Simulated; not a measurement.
## Structures of ZnIn$_{2}$: which is lowest?

Plane-wave DFT with scalar-relativistic PAW potentials, cutoff 420 eV, Γ-centred meshes chosen by cell and gap, Gaussian smearing with energies taken to zero width. Every cell was relaxed (cell and atoms) in a run of its own, within the symmetry of its start. Functional: PBE.

Relaxed structures (starts from databases or built by putting these elements on another compound's sites):
A. Fd-3m, 6 atoms in the computed cell, a = 8.704 Å; sites (symmetry × multiplicity) Zn -43m × 8, In .-3m × 16; start: built
B. P6/mmm, 3 atoms in the computed cell, a = 5.297 Å, c = 3.051 Å; sites (symmetry × multiplicity) Zn 6/mmm × 1, In -6m2 × 2; start: built
C. P-3m1, 3 atoms in the computed cell, a = 3.568 Å, c = 6.503 Å; sites (symmetry × multiplicity) In 3m. × 2, Zn -3m. × 1; start: built

Task: Rank them by energy. Could pressure change the order?

Result:
| structure | group | E − E(lowest) (meV/atom) | V (Å³/atom) | gap on mesh (eV) |
| --- | --- | --- | --- | --- |
| C | P-3m1 | 0.0 | 23.90 | 0.00 |
| B | P6/mmm | 88 | 24.71 | 0.00 |
| A | Fd-3m | 234 | 27.47 | 0.00 |

C is lowest, 88 meV/atom under B. The lowest is also the densest of these, so pressure wouldn't bring one of the others in at first order. Other structures may lie lower than all of these, and vibrations aren't counted.

Run times: 3 timed runs behind this (PBE cell relaxation; inputs of 3 to 6 atoms) took 31 s to 3.3 min of wall time each, on one thread of Intel Xeon 6975P-C (Granite Rapids), where recorded. Some hosts were shared, so the times are rough. The program was a development build.
